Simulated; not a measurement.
Input file for the unnamed code:

Unnamed-code input:
```yaml
crystal:
  lattice:
    - [3.502281486, 0.0, 0.0]
    - [0.0, 3.502281486, 0.0]
    - [0.0, 0.0, 3.502281486]
  atoms:
    - { symbol: Lu, position: [0.5, 0.5, 0.5] }
    - { symbol: Au, position: [0.0, 0.0, 0.0] }
kpoints:
  mp_grid: { grid: [12, 12, 12] }
  band_path:
    path:
      - [[0.0, 0.0, 0.0], [0.0, 0.5, 0.0], [0.5, 0.5, 0.0], [0.0, 0.0, 0.0], [0.5, 0.5, 0.5], [0.0, 0.5, 0.0]]  # Γ-X-M-Γ-R-X
      - [[0.5, 0.5, 0.5], [0.5, 0.5, 0.0]]  # R-M
    npoints: 18
hamiltonian:
  xc: r2scan
  pseudopotentials: { kind: paw }
scf:
  n_extra_bands: 8
  convergence: { dr2_threshold: 0.0000000001 }
  occupations: { method: gaussian, width: 0.1 }
checkpoint: { write: metal.run }
output:
  forces: true
  stress: true
  eigenvalues: true
  cutoff_correction: 700 eV
  dos:
    e_range: [-15.0, 12.0]
    de: 0.05
    nscf_kmesh: { grid: [18, 18, 18] }
    projected: { site_lists: { cell: [Au, Lu] } }
```

Output (shortened):

```
Lu: projections on atomic orbitals take those of the free atom [Kr 4d10] 4f14 5s2 5p6 5d1 6s2, of charge +0.00 (hamiltonian.pseudopotentials.projection_atoms) …
Pseudopotentials: kind: paw
Pseudopotential: Lu, paw, valence charge 25
Pseudopotential: Au, paw, valence charge 19
Functional definition: r2SCAN
Crystal: 2 atoms, lattice volume = 42.959 Å³
Basis set: ecut = 500 eV, 1045 PW (Γ), exchange–correlation on 108×108×108 points (64 copies of the dense FFT grid, shifted against one another)
Bands: 30, of which v1, the nominal top of the filled ones, is band 22 counted from 1 (21 counted from 0)
Symmetry: 48 space group operations
Space group: Pm-3m (ITA 221), of the structure as read, at distance tolerance 3.5e-5 Å
k-points: 84 of 1728
PAW frozen core: Lu, regenerated for the run's functional
PAW frozen core: Au, regenerated for the run's functional
Initial wavefunctions: pseudopotential atomic-orbital guess
Eigensolver: davidson
Functional: x = r2scan, c = r2scan; τ floored in thin density (d = 2e-4 eV/Å³)
SCF iter   1: F=—  HF=-27909.071951 eV  |F-HF|=—  |Δ(HF+E_count)|=         —  Δρ=1.03e-2  dr2=5.10e-2  dr2_τ=2.80e-2  ethr=1.77e-3  ⟨swp⟩=5.7  Hψ=11306  notcnv=0  defer=2
all-band conjugate gradients solve this SCF's bands
preconditioner: auto → Kerker (q_TF=auto, 2.739 Å⁻¹)
SCF iter   2: F=—  HF=-27909.074566 eV  |F-HF|=—  |Δ(HF+E_count)|=   2.61e-3  Δρ=6.04e-3  dr2=1.99e-2  dr2_τ=2.98e-3  ethr=1.16e-4  ⟨swp⟩=2.8  Hψ=5790  notcnv=0  defer=174
SCF iter   3: F=—  HF=-27909.068921 eV  |F-HF|=—  |Δ(HF+E_count)|=   5.65e-3  Δρ=3.72e-3  dr2=8.62e-3  dr2_τ=4.22e-4  ethr=4.53e-5  ⟨swp⟩=2.0  Hψ=3838  notcnv=0  defer=174
SCF iter   4: F=—  HF=-27909.068653 eV  |F-HF|=—  |Δ(HF+E_count)|=   2.67e-4  Δρ=1.44e-3  dr2=1.61e-3  dr2_τ=6.65e-5  ethr=1.96e-5  ⟨swp⟩=2.0  Hψ=4675  notcnv=0  defer=174
SCF iter   5: F=—  HF=-27909.068645 eV  |F-HF|=—  |Δ(HF+E_count)|=   8.51e-6  Δρ=4.65e-4  dr2=1.48e-4  dr2_τ=4.51e-6  ethr=3.67e-6  ⟨swp⟩=2.3  Hψ=3814  notcnv=0  defer=174
SCF iter   6: F=—  HF=-27909.068667 eV  |F-HF|=—  |Δ(HF+E_count)|=   2.17e-5  Δρ=1.33e-4  dr2=4.06e-6  dr2_τ=1.89e-7  ethr=3.37e-7  ⟨swp⟩=2.0  Hψ=3839  notcnv=0  defer=174
SCF iter   7: F=—  HF=-27909.068665 eV  |F-HF|=—  |Δ(HF+E_count)|=   1.38e-6  Δρ=2.76e-5  dr2=1.46e-7  dr2_τ=4.62e-8  ethr=9.24e-9  ⟨swp⟩=2.0  Hψ=4142  notcnv=0  defer=174
SCF iter   8: F=—  HF=-27909.068666 eV  |F-HF|=—  |Δ(HF+E_count)|=   4.16e-7  Δρ=1.44e-5  dr2=5.38e-8  dr2_τ=4.18e-9  ethr=3.31e-10  ⟨swp⟩=2.0  Hψ=3866  notcnv=0  defer=174
SCF iter  11: F=-27909.068666 eV  HF=-27909.068666 eV  |F-HF|=3.64e-12  |Δ(HF+E_count)|=  3.38e-10  Δρ=3.11e-7  dr2=3.88e-11  dr2_τ=1.35e-12  ethr=1.00e-12  ⟨swp⟩=11.6  Hψ=13108  notcnv=0
SCF 1 converged in 11 iterations: F = -27909.068666 eV  dr2 = 3.88e-11
NSCF: frozen V_eff on 110 k-points
NSCF: frozen V_eff on 220 k-points
SCF converged after 11 iterations
Free energy (F): -27909.068666 eV
Harris-Foulkes:  -27909.068666 eV  (|F-HF|=3.64e-12)
Internal energy: -27909.063422 eV  (E = F + TS)
E sigma→0 (E₀):  -27909.066044 eV
Entropy (-TS):   -0.005244 eV (-2.622 meV/atom)
Estimated correction to a cutoff of 700 eV: -0.003182 eV
Fermi energy:    17.979881 eV
--- Per-component energies (eV) ---
  E_band       = -210.840872
  E_kinetic    = 1023.694497
  E_local      = -8119.878276  (includes V_loc(G=0)·N_el)
  E_nonlocal   = 641.732264
  E_hartree    = 3409.003709
  E_xc         = -434.211709
  E_vxc        = -602.217492  (∫ρ·V_xc dr)
  E_paw        = -17112.631842  (= ΣΔE_a)
  E_vpaw       = -9.895312  (= ΣTr[D̂ρ^β])
  E_aug_tail   = 0.000765  (compensation charges beyond the density's cutoff)
  E_vtau       = 37.715853  (kinetic-family band-sum trace: ∫τ·v_τ [+ j·A + Jᵃ·Aᵃ] dr)
  E_ewald      = -7317.274028
  E_core_change = 0.501199  (= ΣΔE_core)
  E_smearing   = -0.005244  (= −TS)
  E_closure    =  0.000000  (closes the sum)
  Σ components = -27909.068666   (vs F -27909.068666, Δ=0.00e0)
  [band-id]    e_kinetic+e_local+e_nonlocal+2·e_hartree+e_vxc+e_vpaw+e_augmentation_tail+e_vtau = -210.840283   (vs E_band -210.840872, Δ=5.88e-4)
--- Forces (eV/Å), atoms counted from 1 ---
  atom   1  Lu     0.00000000     0.00000000     0.00000000
  atom   2  Au     0.00000000     0.00000000     0.00000000
  max |Σ_I F_I| component: 0.0 eV/Å
--- Stress (GPa, compression-positive) ---
       -0.002220       0.000000       0.000000
        0.000000      -0.002220       0.000000
        0.000000       0.000000      -0.002220
  P = ⅓ Tr σ = -0.0022 GPa (-0.022 kbar)
  The stress holds the Pulay correction. Without it, at fixed plane waves, as pw.x and ABINIT print it: P = -0.0628 GPa
  The stress includes an estimate of the error left by incomplete SCF convergence (largest component -0.0005 GPa).
--- Band table (eV; the first three rows and the last of 84) ---
  k-point 0: bands = ["-90.5283", "-41.3277", "-41.3277", "-41.3277", "-40.3910", "-10.3231", "-10.3231", "-10.3231", "9.2093", "11.7858", "11.7858", "12.4865", "12.4865", "12.4865", "12.4964", "12.4964", "12.4964", "12.5211", "13.1867", "13.1867", "13.1867", "19.4785", "19.4785", "23.4805", "23.4805", "23.4805", "24.0220", "24.0220", "24.0220", "28.6195"]
  k-point 1: bands = ["-90.5283", "-41.3288", "-41.3277", "-41.3277", "-40.3901", "-10.3402", "-10.3221", "-10.3221", "9.3340", "11.7998", "11.8470", "12.4807", "12.4807", "12.4938", "12.4939", "12.4939", "12.5014", "12.5061", "13.1815", "13.1815", "13.2140", "19.4124", "19.4387", "22.6163", "22.6163", "23.4381", "23.5053", "25.0058", "25.0058", "29.2279"]
  k-point 2: bands = ["-90.5282", "-41.3318", "-41.3275", "-41.3275", "-40.3876", "-10.3864", "-10.3192", "-10.3192", "9.6977", "11.8358", "12.0199", "12.4528", "12.4528", "12.4701", "12.4879", "12.4987", "12.4987", "12.5467", "13.1689", "13.1689", "13.2844", "19.1366", "19.2299", "21.6749", "21.6749", "22.7473", "23.3233", "26.3119", "26.3119", "30.2661"]
  k-point 83: bands = ["-90.5278", "-41.3371", "-41.3371", "-41.3371", "-40.3661", "-10.5085", "-10.5085", "-10.5085", "12.3873", "12.3873", "12.3873", "12.4306", "12.4874", "12.4874", "12.4874", "12.5220", "12.5220", "12.5220", "14.0017", "14.0017", "16.2028", "16.2028", "16.2028", "18.4012", "24.6061", "24.6061", "25.3879", "25.3879", "25.3879", "25.9994"]
  band table: 30 of 30 bands, residual norms ≤ 1.0e-3 eV
```

Cost: around 28 core-seconds (rough) on shared cores.

The workflow started from a Materials Project entry (that database holds measured and hypothetical structures alike); the Crystallography Open Database files this formula in space group No. 221, but the cells were not matched. Its standing as an ambient phase is unchecked. The r²SCAN relaxation kept the symmetry of its start; its stability against distortions is not shown here. Scalar-relativistic: spin–orbit coupling is off unless named, which matters more the heavier the elements.

Potentials: the later of the program's two PAW sets.

The unnamed code is a plane-wave DFT program.
